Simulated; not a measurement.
Input:

ZrTa:
```xyz
4
Lattice="4.6480 0.0000 0.0000 0.0000 3.4996 0.0000 0.0000 0.0000 4.8936" Properties=species:S:1:pos:R:3 pbc="T T T"
Ta     1.1620     0.0000     3.9449
Ta     3.4860     0.0000     0.9487
Zr     1.1620     1.7498     1.3525
Zr     3.4860     1.7498     3.5411
```

This is the PBEsol-relaxed structure.

### Question
All from PBEsol (plane waves, PAW), unless another level is named. Estimate the formation energy from the elements (no fitted shifts).

### Answer
0.16 eV/atom.

### Question
And the density of states at the Fermi level?

### Answer
1.2 states/eV per atom (mean over ±0.08 eV).

Space group Pmma. The start of the workflow was typed in or built on a structure type; neither database checked (COD, Materials Project) lists it. Whether it is the stable phase at ambient conditions was not checked. The PBEsol relaxation kept the symmetry of its start; whether a distortion lowers the energy is not shown. The run is not spin-polarised. Its formation energy is positive at this level, so the cell may be metastable or incomplete. The references are the lowest solids computed at this level, not always the standard phases. Scalar-relativistic: spin–orbit coupling is off unless named, which matters more the heavier the elements.

Potentials: the earlier of the program's two PAW sets. The files were generated under PBE; for other functionals the program regenerates the frozen cores, and for LDA and PBEsol the local potential too.
